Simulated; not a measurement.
A relaxed database cell of Al2Cu: Fm-3m (No. 225), cF12; a = 5.727 Å, b = 5.727 Å, c = 5.727 Å, α = 90.00°, β = 90.00°, γ = 90.00°; Al 8c (0.250, 0.250, 0.250); Cu 4b (0.500, 0.500, 0.500). Method: PBEsol (plane waves to 420 eV, PAW, scalar-relativistic). Element references, the lowest calculated here: Al (Fm-3m), Cu (Fm-3m).

### Question
Give the formation energy of this Fm-3m form of Al2Cu from the elements at the level PBEsol.

### Answer
-0.18 eV/atom.

A lower structure of this composition may exist. Known forms of Al2Cu include space group No. 140.

Static energies, no anion corrections, no zero-point energy. Values are rounded to 0.01 eV/atom. Not shown to be the ambient phase of their composition (a lower form may be missing, and a cell relaxed within its start's symmetry can be a saddle point): Al2Cu (Fm-3m). The compounds carry no spin polarisation.
